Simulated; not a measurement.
BaGaSiH:
```
BaGaSiH
1.0
    4.27198     0.00000     0.00000
   -2.13599     3.69964     0.00000
    0.00000     0.00000     5.25690
Ba Ga Si H
1 1 1 1
Direct
  0.00000   0.00000   0.00094
  0.66667   0.33333   0.54300
  0.33333   0.66667   0.45768
  0.66667   0.33333   0.87208
```

Relaxed with r²SCAN.

Map the electron localisation function on the plane through (0.000, 0.000, 0.001) spanned by u = [0, 0, 1] and v = [1, -1, 0] in lattice vectors, from the unnamed program at the r²SCAN level (PAW).

x is the fraction of u, y of v (the angle between them is 90°; rows are the nearest grid lines); atoms in the plane: Ba at (0.00, 0.00), Ga at (0.54, 0.67), Si at (0.46, 0.33), H at (0.87, 0.67).
```
|  .#%%#-           -#%%#.  |
|.-*%%%+.           :+%%%*-.|
|##%%%#-.    ....   .-#%%%##|
|%%%#+:   ..:---::.   .=*#%%|
|**+=:   .::-----::.   .:=+*|
|.      .:--:::::::::-==-:..|
|#=.   .:-:::.   .::-#@@@@@#|
|@#-.  .:-:::     .:=%@@@@@@|
|@%=.  .::::.  :  .:=%@@@@@@|
|@#-.  .:-:::.    .:=%@@@@@@|
|=:   .:-==--:::::::-+#%%%#=|
|    .-=+*####**++==-::::.. |
|   .:=*###%%%%%##*+-:..    |
|  .=*#%%%%####%%%#*+=:.    |
| :=*%%@@%#=-::-*####*=:.   |
|.:+#%@@@%*-=+::+####*+:.  .|
| :=#%%@@%*---:-+####*=:.   |
| .:+#%%%%#=-::=*###*+-.    |
|   .:=*###*+++****+=:      |
|#*+-...:-=++++++=-:. .:=*##|
|%%%#=:...:-------:. .:+#%%%|
|##%%%#-.   .....   .=#%%%##|
|.-*%%%+.           :+%%%*-.|
|  .#%%#-           -#%%#.  |
```
Scale: ten equal steps from -0.007 (start of ' ') to 0.999 (end of '@'), in the order ' .:-=+*#%@'; x runs from 0.000 to 1.00, y from 0.000 (bottom) to 1.00 (top).

The density is the valence pseudo-density with augmentation charge, so density and ELF within about 1 Å of a nucleus are not all-electron values.

Space group P3m1. The workflow started from a Materials Project entry (that database holds measured and hypothetical structures alike); the Crystallography Open Database files this formula in space group No. 156, but the cells were not matched. Its standing as an ambient phase is unchecked. Symmetry was held in the r²SCAN relaxation; whether a distortion lowers the energy is not shown. Spin–orbit coupling is left out wherever it is not named.

Potentials: the later of the program's two PAW sets.
